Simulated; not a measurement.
input.yaml:

```yaml
crystal:
  lattice:
    - [-4.401811337, 4.401811337, 4.0357128471]
    - [4.401811337, -4.401811337, 4.0357128471]
    - [4.401811337, 4.401811337, -4.0357128471]
  atoms:
    - { symbol: Th, position: [0.0, 0.0, 0.0] }
    - { symbol: Th, position: [0.75, 0.25, 0.5] }
    - { symbol: Br, position: [0.2470921788, 0.9313277625, 0.3157644163] }
    - { symbol: Br, position: [0.6155633463, 0.9313277625, 0.6842355837] }
    - { symbol: Br, position: [0.6813277625, 0.8655633463, 0.1842355837] }
    - { symbol: Br, position: [0.6813277625, 0.4970921788, 0.8157644163] }
    - { symbol: Br, position: [0.1344366537, 0.3186722375, 0.8157644163] }
    - { symbol: Br, position: [0.5029078212, 0.3186722375, 0.1842355837] }
    - { symbol: Br, position: [0.0686722375, 0.3844366537, 0.3157644163] }
    - { symbol: Br, position: [0.0686722375, 0.7529078212, 0.6842355837] }
basis:
  ecutwfc: 420
  ecutrho_ratio: 4
kpoints:
  mp_grid: { grid: [4, 4, 4] }
hamiltonian:
  xc: pbesol
scf:
  occupations: { method: gaussian, width: 0.05 }
output:
  forces: true
  stress: true
  eigenvalues: true
relax:
  f_tol: 0.04
  max_steps: 40
  cell: { stress_tol: 0.4, fix: [volume] }
```

Launched as:
```sh
dft run input.yaml --threads 8 --pin off --max-ram 12288MiB --backend cpu --events-out ev --progress --plain --runs-dir out
```

The start was a prototype's sites filled with these elements; the Crystallography Open Database holds the compound in this structure.

Before reading the output: what should come out?

Energy lowered by 5.2 meV/atom, pressure 0.2 GPa, gap on the mesh 2.91 eV (PBEsol, scalar-relativistic).

What the program printed, in part:

```
Pseudopotentials: kind: paw
Pseudopotential: Th, paw, valence charge 12, recommended cutoff 420 eV (normal), Th.paw
Pseudopotential: Br, paw, valence charge 7, recommended cutoff 420 eV (normal), Br.paw
Crystal: 10 atoms, lattice volume = 312.783 Å³
Basis set: ecut = 420 eV, 6129 PW (Γ), exchange–correlation on 100×100×100 points (8 copies of the dense FFT grid, shifted against one another)
Bands: 50, of which v1, the nominal top of the filled ones, is band 40 counted from 1 (39 counted from 0)
Symmetry: 16 space group operations
Space group: I41/amd (ITA 141), of the structure as read, at distance tolerance 6.8e-5 Å
k-points: 13 of 64
Initial density: superposition of atomic densities (neutral atoms: chi_scale 0, normalization atom), corrected by the library's trained network
Initial wavefunctions: pseudopotential atomic-orbital guess
Functional: x = pbesol(κ = 0.804, μ = 0.12346), c = pbesol(β = 0.046)
```

SCF trace (energy estimate counted from the last row; the run made several SCF loops, for ionic steps, more bands or searches for a lower state, numbered loop.iteration):
```tsv
iteration	ΔE (eV)	density residual (eV)
1.1	0.082	2.47e-2
1.2	0.060	7.23e-3
1.3	0.052	1.78e-4
1.4	0.052	3.25e-5
1.5	0.052	2.24e-6
1.6	0.052	5.00e-7
1.7	0.052	4.02e-8
2.1	0.029	5.34e-2
2.2	0.041	6.85e-3
2.3	0.043	1.33e-3
2.4	0.043	5.09e-5
2.5	0.043	3.02e-6
2.6	0.043	1.68e-7
…	…	…
4.2	0.000	4.88e-7
4.3	0.000	1.36e-7
4.4	0.000	1.78e-8
4.5	0.000	4.11e-9
```

```
SCF converged after 5 iterations
Free energy (F): -48021.260601 eV
E sigma→0 (E₀):  -48021.260601 eV
Fermi energy:    6.149310 eV
--- Forces (eV/Å), atoms counted from 1 ---
  atom   1  Th     0.00000000     0.00000000     0.00000000
  atom   2  Th     0.00000000     0.00000000     0.00000000
  atom   3  Br     0.00000000    -0.02612143     0.00904936
  atom   4  Br     0.00000000     0.02612143     0.00904936
  atom   5  Br     0.02612143     0.00000000     0.00904936
  atom   6  Br    -0.02612143     0.00000000     0.00904936
  atom   7  Br     0.00000000    -0.02612143    -0.00904936
  atom   8  Br     0.00000000     0.02612143    -0.00904936
  atom   9  Br    -0.02612143     0.00000000    -0.00904936
  atom  10  Br     0.02612143     0.00000000    -0.00904936
--- Stress (GPa, compression-positive) ---
        0.217452       0.000000       0.000000
        0.000000       0.217452       0.000000
        0.000000       0.000000       0.112224
  P = ⅓ Tr σ = 0.1824 GPa (1.824 kbar)
--- Relaxed structure (3 steps of the walk, 3 accepted, 1 SCFs on fresh bases) ---
  F+E_penalty+E_count = -48021.26060120 eV   max|allowed force component| = 2.612e-2 eV/Å   (the final SCF, on the basis selected at the relaxed cell)
  cell:  # Å, volume = 312.7830 Å³
    - [-4.43964, 4.43964, 3.96723]
    - [4.43964, -4.43964, 3.96723]
    - [4.43964, 4.43964, -3.96723]
  atoms:
    - { symbol: Th, position: [0.00000, 0.00000, 0.00000] }
    - { symbol: Th, position: [0.75, 0.25000, 0.5] }
    - { symbol: Br, position: [0.24002, 0.92476, 0.31527] }
    - { symbol: Br, position: [0.60949, 0.92476, 0.68473] }
    - { symbol: Br, position: [0.67476, 0.85949, 0.18473] }
    - { symbol: Br, position: [0.67476, 0.49002, 0.81527] }
    - { symbol: Br, position: [0.14051, 0.32524, 0.81527] }
    - { symbol: Br, position: [0.50998, 0.32524, 0.18473] }
    - { symbol: Br, position: [0.07524, 0.39051, 0.31527] }
    - { symbol: Br, position: [0.07524, 0.75998, 0.68473] }
```

It ran for 15 s on 8 threads of Arm Neoverse N1 (shared host), peak memory 1.1 GiB.

Kohn–Sham gaps of semilocal functionals lie under measured ones, often by a third or more. For elements this heavy, spin–orbit coupling would shift levels and gaps; it isn't included here.
